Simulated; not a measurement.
Notes on ZrV₂

```
CELL_PARAMETERS angstrom
0.00000 3.64005 3.64005
3.64005 0.00000 3.64005
3.64005 3.64005 0.00000
ATOMIC_POSITIONS crystal
Zr 0.00000 0.00000 0.00000
Zr 0.25000 0.25000 0.25000
V 0.62500 0.62500 0.62500
V 0.12500 0.62500 0.62500
V 0.62500 0.62500 0.12500
V 0.62500 0.12500 0.62500
```

Method: r2SCAN, no spin polarisation; PAW, plane waves to 500 eV, 8×8×8 Γ-centred mesh, gaussian occupations (width 0.1022 eV), atoms fixed.

(1) Is the cell too large or too small?

(2) What do density and ELF say about some of the short contacts?

(3) How is the charge shared?

(4) What happens at the Fermi level?

(5) What is the formation energy?

Origin: a known structure type with other elements, at an estimated volume, so it need not be a known compound. Caveats: no spin polarisation, so a magnetic state may lie lower.

## Answers

(1) The pressure is 3.2 GPa (compression positive), so with the atoms held at these fractions the cell would first expand.

(2) V–V at 2.57 Å: least valence density 0.32 e/Å³ and ELF 0.24 there. Zr–V at 3.02 Å: least valence density 0.21 e/Å³ and ELF 0.26 there. Zr–Zr at 3.15 Å: least valence density 0.16 e/Å³ and ELF 0.15 there. These are pseudo-fields; inside the PAW spheres they differ from the all-electron ones.

(3) Bader charges in e: Zr +0.93, V -0.46. In the mean Zr gives up most and V takes most.

(4) It is a metal, with about 12 states/eV a cell as the mean within 0.25 eV of the Fermi level, mostly V d (60 %) and Zr d (23 %).

(5) 0.09 eV an atom against the elements' usual phases (free molecules for gases, crystals otherwise, with no correction for O₂ or N₂), so at this geometry it isn't bound against them. Relaxing would lower it.

Cost: the run behind this (6 atoms in its input) took 66 s of wall time on one thread (processor not recorded). The program was a development build.
